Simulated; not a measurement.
## How far is this TaAl3N4 from the hull?

These are results of an electronic-structure code, DFT PBE, scalar-relativistic, plane waves, PAW, not measurements. All cells share a 420 eV cutoff and Γ-centred k meshes spaced at most about 0.3 Å⁻¹ (about 0.25 or finer for metals, 2π included). No spin polarisation.

Energies over the elements count from the elements' standard structures at the same level (N₂ as a molecule), with no fitted energy shifts.

Temperature and zero-point effects are left out. Spin–orbit coupling, which can matter for Ta, is left out.

The competitors are the elements and 10 reference phases of this chemical system (from databases or known types, among them AlN, Ta2Al, Ta2N, Ta3N, Ta3N5, Ta4N3, Ta4N5, Ta5N6), relaxed at the same level; other known phases may be missing.

The candidate was reached from: Ta and Al ordered on rock salt sites.

```yaml
crystal:
  lattice:
    - [2.95976, 0.00000, 0.00000]
    - [0.00000, 2.95976, 0.00000]
    - [0.00000, 0.00000, 8.48946]
  atoms:
    - { symbol: Ta, position: [0.50000, 0.50000, 0.50000] }
    - { symbol: Al, position: [0.00000, 0.00000, 0.23719] }
    - { symbol: Al, position: [0.00000, 0.00000, 0.76282] }
    - { symbol: Al, position: [0.50000, 0.50000, 0.00000] }
    - { symbol: N, position: [0.00000, 0.00000, 0.00000] }
    - { symbol: N, position: [0.50000, 0.50000, 0.23435] }
    - { symbol: N, position: [0.00000, 0.00000, 0.50000] }
    - { symbol: N, position: [0.50000, 0.50000, 0.76565] }
```

**Question.** Where does it stand against these competitors?

**Answer.** Not stable. Its formation energy is -0.939 eV/atom. The lowest competing mixture at this composition is this:

| phase | space group | source | share of atoms | ΔE_f (eV/atom) |
| --- | --- | --- | --- | --- |
| AlN | P6_3mc (No. 186) | COD | 0.7500 | -1.368 |
| TaN | P-62m (No. 189) | Materials Project | 0.2500 | -1.164 |

The mixture lies at -1.317 eV/atom, and the candidate lies 0.38 eV/atom above it. The candidate matches no cell in the subsets of the Crystallography Open Database and the Materials Project at hand. The margin is far too high for a likely synthesis.
